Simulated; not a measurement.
**AcC (antiNiAs structure)**

The computed numbers are results of PBEsol, scalar-relativistic (no spin polarisation) in a plane-wave PAW code at 600 eV, 10×10×6 k-mesh, Gaussian smearing of 0.05 eV. The datasets are the program's generated set soft_2.

```
CELL_PARAMETERS angstrom
3.90425 0.00000 0.00000
-1.95213 3.38118 0.00000
0.00000 0.00000 6.39318
ATOMIC_POSITIONS crystal
Ac 0.33333 0.66667 0.25000
Ac 0.66667 0.33333 0.75000
C 0.00000 0.00000 0.00000
C 0.00000 0.00000 0.50000
```

The structure was built from a prototype; whether the compound forms in it isn't claimed.

Cell and atoms are those of this level's equilibrium.

Path: Γ–M–K–Γ–A–L–H–A | L–M | H–K, with Γ = (0.000, 0.000, 0.000), M = (0.500, 0.000, 0.000), K = (0.333, 0.333, 0.000), A = (0.000, 0.000, 0.500), L = (0.500, 0.000, 0.500), H = (0.333, 0.333, 0.500) in reciprocal vectors of the calculation's cell.

Bands as a text map, energy in eV from the Fermi level (dashes), each leg drawn with the same width:
```
  4.86 |     **   **  ******             ****             ***          ****
  4.57 |  **        ****           * *  **   **        **    **         ***
  4.29 |  **** *    *   ****      *******           *   **     ****    *   
  4.00 |  * * * *       **  *   ** *           *     *                *    
  3.71 |** * *   * *      ******  *  ***        *  *  * *            *     
  3.43 |  * **   **      *      **               **    *           **      
  3.14 | **   ***  *    * *** **                               ****        
  2.86 |*  *        *        **                              **            
  2.57 |**             *   ***   *****                  ** **              
  2.29 |* *          *       **** *   *   *********    *  **       ****    
  2.00 |              *     *    *     * *         *        *          ****
  1.71 | *           *      *  **       *           ***      *             
  1.43 |*           *  *     **                               **           
  1.14 |  *   ***  *                                            ***        
  0.86 |******   **     *******                  ***               **      
  0.57 |    ****** **   ***    *               **               ***  *     
  0.29 |      * **   ***                      *     *          **     * ***
  0.00 |-----*----*-----**------*------------*-------*-------**--------*---
 -0.29 |    *      *   *  *      *                          **       ** *  
 -0.57 | ***  *******   *****             ***     *   *   **   ******    * 
 -0.86 |*** ********** *   ********  *****     *** ******  **** *** ****** 
 -1.14 |** *         **    ***********   **  **         ** *****          *
 -1.43 | *  **    **** **** *           *****             ******         * 
 -1.71 |  **  ****      *           ****     *        **** *    ***     *  
 -2.00 |            *   ** *       *          *      *      *          *   
 -2.29 |           *     **                    *    *        *        *    
 -2.57 |          *               *             ****          *    ***     
 -2.86 |   **    *         *     *                             *           
        Γ      M      K      Γ      A      L      H      AL       MH      K
```

By these bands, is it a metal or an insulator, and if it has a gap, where are the band edges on this path?

A metal: bands cross the Fermi level.

Cost: 16 s on 4 threads of Intel(R) Xeon(R) Platinum 8488C (Sapphire Rapids), on a shared host, peak memory 0.95 GiB.

These numbers lack spin–orbit coupling.
